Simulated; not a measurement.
K₃AuO (anti-perovskite, Pm-3m), DFT-r²SCAN with PAW potentials. The conduction-band minimum lies at X, with 3 equivalent valleys. Second derivatives d²E/dk² of the lowest band at one valley (eV·Å²), along Cartesian directions:

| direction | d²E/dk² |
|---|---|
| [100] | 14.71 |
| [010] | 14.71 |
| [001] | 30.73 |
| [110] | 14.71 |
| [101] | 22.72 |
| [011] | 22.72 |

Task: Find the principal effective masses, the density-of-states mass and the conductivity mass.

Result: Off-diagonal terms follow from H_xy = H[110] − (H_xx + H_yy)/2, and m*/mₑ = 7.620 eV·Å² over each eigenvalue: 0.25, 0.52, 0.52. One valley's DOS mass (m₁m₂m₃)^(1/3) = 0.41, conductivity mass 3/(Σ 1/mᵢ) = 0.38 mₑ.

Task: What effective density of states Nc follows at 300 K for parabolic valleys?

Result: Nc = 2.509e19 × 3 × (0.41)^(3/2) ≈ 2.0e19 cm⁻³.

The workflow started from a Materials Project entry (that database holds measured and hypothetical structures alike); the Crystallography Open Database files this formula in space group No. 221, but the cells were not matched. Its standing as an ambient phase is unchecked. The cell was relaxed with r²SCAN under the symmetry of its start; whether a distortion lowers the energy is not shown. Spin–orbit coupling is left out wherever it is not named.

Potentials: the later of the program's two PAW sets.

Edges and masses are those of Kohn–Sham bands, whose gap is no quasiparticle gap.
